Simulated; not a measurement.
ScAg (CsCl type, Pm-3m), a = b = c = 3.3820 Å, α = β = γ = 90.00°.

Relaxed with PBEsol.

**Question.** Decompose the optical modes at the zone centre into irreducible representations, and say which are infrared and Raman allowed.

**Answer.** Point group m-3m: Γ_opt = T1u. Infrared: T1u. Raman: none.

**Question.** Assign frequencies (DFPT, PBEsol in a plane-wave PAW code).

**Answer.** T1u 169 cm⁻¹.

The cell is a constructed one: a structure type filled with these elements; the Crystallography Open Database files this formula in space group No. 221, but the cells were not matched. Whether it is the stable phase at ambient conditions was not checked. Symmetry was held in the PBEsol relaxation; of distortions, only those at the zone centre were tested. No spin polarisation was allowed. As this level gives no gap, phonon frequencies hold no LO–TO term and depend on the k-mesh and smearing (Fermi–Dirac, 0.1 eV here).

Potentials: the earlier of the program's two PAW sets. The files were generated under PBE; for other functionals the program regenerates the frozen cores, and for LDA and PBEsol the local potential too.
